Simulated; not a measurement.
RbNdO$_{2}$: computed property card

RbNdO2:
```yaml
crystal:
  lattice:
    - [1.81419, 1.04742, 6.51744]
    - [-1.81419, 1.04742, 6.51744]
    - [0.00000, -2.09485, 6.51744]
  atoms:
    - { symbol: Rb, position: [0.00000, 0.00000, 0.00000] }
    - { symbol: Nd, position: [0.50000, 0.50000, 0.50000] }
    - { symbol: O, position: [0.22664, 0.22664, 0.22664] }
    - { symbol: O, position: [0.77336, 0.77336, 0.77336] }
```

Space group R-3m (No. 166); conventional cell a = b = 3.6284 Å, c = 19.5523 Å, α = β = 90.00°, γ = 120.00°.

Method: DFT-r²SCAN with PAW potentials. Geometry: relaxed at this level of theory. Other levels are named where they apply.

### Cell and energy

```json
{
  "volume_per_atom": "18.58 Å³",
  "density": "5.85 g/cm³"
}
```

### Electronic structure

```json
{
  "band_gap": "2.01 eV (smallest direct gap 2.03 eV)",
  "valence_band_maximum": "at F",
  "conduction_band_minimum": "off the standard path, at k = (-0.010, 0.323, -0.344)"
}
```

### Magnetism

```json
{
  "magnetic_order": "ferromagnetic",
  "net_moment": "0.75 μB per atom"
}
```

The first step of the workflow began from a Materials Project structure, measured or hypothetical; the Crystallography Open Database files this formula in space group No. 166, but the cells were not matched. Its standing as an ambient phase is unchecked. The r²SCAN relaxation kept the symmetry of its start; whether a distortion lowers the energy is not shown. The run started spin-polarised and ended ferromagnetic, the only order run, not a proven ground state. The cell computed holds one magnetic atom, so no antiferromagnetic order was within reach. The 4f shell is in the valence, and the state reached may lie above the lowest one. Other orbital occupations within this spin state were not tried. No Hubbard U is applied. Spin–orbit coupling is left out wherever it is not named.

Potentials: the later of the program's two PAW sets.
